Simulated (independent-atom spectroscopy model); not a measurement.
Model calculation of the angle-resolved photoelectron peak ratio of a uniform film on a substrate, with effective attenuation lengths from TPP-2M inelastic mean free paths (nominal band gaps) corrected for elastic scattering by the single-scattering albedo, Dirac-Hartree-Slater cross sections, magic-angle geometry in the dipole approximation. Angles are from the surface normal. Film GaN (5.58 g/cm³) on Si (2.33 g/cm³), photon energy 1486.7 eV, peaks Ga 2p3/2 (film) and Si 2s (substrate).

Attenuation lengths: 0.741 nm for the film peak in the film, 2.10 nm for the substrate peak in the film and 2.75 nm in the substrate.

Task: The model is R = R∞·[1 − exp(−d/(L_f cos θ))]/exp(−d/(L_s cos θ)), with L_f and L_s the lengths of the film and substrate peaks in the film, and R∞ = 4.825 the ratio of the two bulk signals. How thick is the film?

| emission angle (°) | film/substrate ratio |
| --- | --- |
| 0 | 5.05 |
| 10 | 5.12 |
| 20 | 5.35 |
| 30 | 5.78 |
| 40 | 6.50 |
| 45 | 7.03 |
| 50 | 7.72 |
| 55 | 8.67 |

Result: d = 0.87 nm. At normal emission 1 − exp(−d/L_f) = 0.691 and exp(−d/L_s) = 0.660, which gives R ≈ 5.05.
